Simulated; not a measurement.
K3AuO (anti-perovskite)

```
CELL_PARAMETERS angstrom
      5.22439     0.00000     0.00000
      0.00000     5.22439     0.00000
      0.00000     0.00000     5.22439
ATOMIC_POSITIONS crystal
  K  0.00000 0.50000 0.50000
  K  0.50000 0.00000 0.50000
  K  0.50000 0.50000 0.00000
  Au 0.00000 0.00000 0.00000
  O  0.50000 0.50000 0.50000
```

The slice is a {110} plane (indices of the conventional cell) through the point (0.500, 0.500, 0.500) (fractional), spanned by u = [100] and v = [011] in vectors of this cell: u (5.22 Å) and v (7.39 Å, at 90° to u). It covers one period; positions are fractions (u, v).

The numbers are results of r2SCAN (plane waves to 500 eV, PAW, scalar-relativistic), not measurements. k mesh 7×7×7. Inside the PAW spheres the values are not all-electron values, and peaks at nuclei hang on which shells count as valence. K3AuO is run without spin polarisation and with no Hubbard U. K3AuO was relaxed with its symmetry unable to fall. Spin-orbit coupling is left out, though Au is heavy.

Three fields on this plane, each scaled to ten steps between its own extremes (0 low, 9 high; the total valence density on a logarithmic scale, the potential cut 8 eV below its top; x marks points blanked near nuclei; v = 0 in the bottom row):

Map A
```
|xxxxx668xxxxxxxx866xxxx|
|xxxx7657xxxxxxxx7567xxx|
|xxxx65568xxxxxx86556xxx|
|xx76544467xxxx76444567x|
|66654333456666543334566|
|54443222233443322223444|
|33322211222332221122233|
|22221122233333322211222|
|11111223344554433221111|
|11112234556666554322111|
|00112345678888765432110|
|0012345689xxxx986543210|
|001235689xxxxxx98653210|
|00124579xxxxxxxx9754210|
|00134579xxxxxxxx9754310|
|00134679xxxxxxxx9764310|
|00134579xxxxxxxx9754310|
|00124579xxxxxxxx9754210|
|001235689xxxxxx98653210|
|0012345689xxxx986543210|
|00112345678888765432110|
|11112234556666554322111|
|11111223344554433221111|
|22221122233333322211222|
|33322211222332221122233|
|54443222233443322223444|
|66654333456666543334566|
|xx76544467xxxx76444567x|
|xxxx65568xxxxxx86556xxx|
|xxxx7657xxxxxxxx7567xxx|
|xxxxx668xxxxxxxx866xxxx|
|xxxxx768xxxxxxxx867xxxx|
```

Map B
```
|xxxxx850xxxxxxxx058xxxx|
|xxxx9851xxxxxxxx1589xxx|
|xxxx98630xxxxxx03689xxx|
|xx99986420xxxx02468999x|
|99998765321001235678999|
|88887765543333455677888|
|77777666555555556667777|
|66666666665555666666666|
|55556666666556666666555|
|55556666655445566666555|
|55556665431001345666555|
|5556665420xxxx024566655|
|556666520xxxxxx02566665|
|66666540xxxxxxxx0456666|
|66666530xxxxxxxx0356666|
|66666520xxxxxxxx0256666|
|66666530xxxxxxxx0356666|
|66666540xxxxxxxx0456666|
|556666520xxxxxx02566665|
|5556665420xxxx024566655|
|55556665431001345666555|
|55556666655445566666555|
|55556666666556666666555|
|66666666665555666666666|
|77777666555555556667777|
|88887765543333455677888|
|99998765321001235678999|
|xx99986420xxxx02468999x|
|xxxx98630xxxxxx03689xxx|
|xxxx9851xxxxxxxx1589xxx|
|xxxxx850xxxxxxxx058xxxx|
|xxxxx850xxxxxxxx058xxxx|
```

Map C
```
|xxxxx205xxxxxxxx502xxxx|
|xxxx9203xxxxxxxx3029xxx|
|xxxx72018xxxxxx81027xxx|
|xx98620038xxxx83002689x|
|87764100025665200014677|
|43332100000000000012333|
|11110000000000000000111|
|00000000111111110000000|
|00000012334444332100000|
|00000124455555544210000|
|00001244555555554421000|
|0000244555xxxx555442000|
|000134555xxxxxx55543100|
|00024555xxxxxxxx5554200|
|00134555xxxxxxxx5554310|
|00134555xxxxxxxx5554310|
|00134555xxxxxxxx5554310|
|00024555xxxxxxxx5554200|
|000134555xxxxxx55543100|
|0000244555xxxx555442000|
|00001244555555554421000|
|00000124455555544210000|
|00000012334444332100000|
|00000000111111110000000|
|11110000000000000000111|
|43332100000000000012333|
|87764100025665200014677|
|xx98620038xxxx83002689x|
|xxxx72018xxxxxx81027xxx|
|xxxx9203xxxxxxxx3029xxx|
|xxxxx205xxxxxxxx502xxxx|
|xxxxx205xxxxxxxx502xxxx|
```

Question: Assign the maps to these fields: electron localisation function (ELF); valence electron density; electrostatic potential energy of an electron, from the cell's mean.

Answer: A is the valence electron density; B is the electrostatic potential energy of an electron, from the cell's mean; C is the electron localisation function (ELF).
